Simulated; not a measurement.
Te$_{2}$Mo (P6_3/mmc), relaxed with LDA (plane waves, PAW): a = b = 3.4730 Å, c = 13.7765 Å, α = β = 90.00°, γ = 120.00°.

| Quantity | Value |
|---|---|
| gap (eV) | 0.64 |
| ΔH_f (eV/atom) | -0.29 |
| electron conductivity mass (mₑ) | 0.44 |

Problem. The same phase is relaxed and computed with PBE+D3(BJ) in the same code. What are the cell and these values now?

Solution. a = b = 3.497 Å, c = 13.702 Å, α = β = 90.00°, γ = 120.00°.

* **gap (eV)**: 0.60
* **ΔH_f (eV/atom)**: -0.26
* **electron conductivity mass (mₑ)**: 0.45

Weakly bound layers, chains or molecules computed without a dispersion correction, so cells and soft constants are ill determined: Te2Mo, P6_3/mmc (Te on 4f, Mo on 2c) with LDA. All cells were relaxed under the symmetry of their starts (and spin orders); stability against distortions was not tested throughout. Rows with no word on spin ran without spin polarisation. Spin–orbit coupling is left out wherever it is not named.

Potentials: the earlier of the program's two PAW sets. The files were generated under PBE; for other functionals the program regenerates the frozen cores, and for LDA and PBEsol the local potential too.

The program is a plane-wave DFT code.

Formation energies count from the lowest solids of the elements computed at the same level, not from gases.
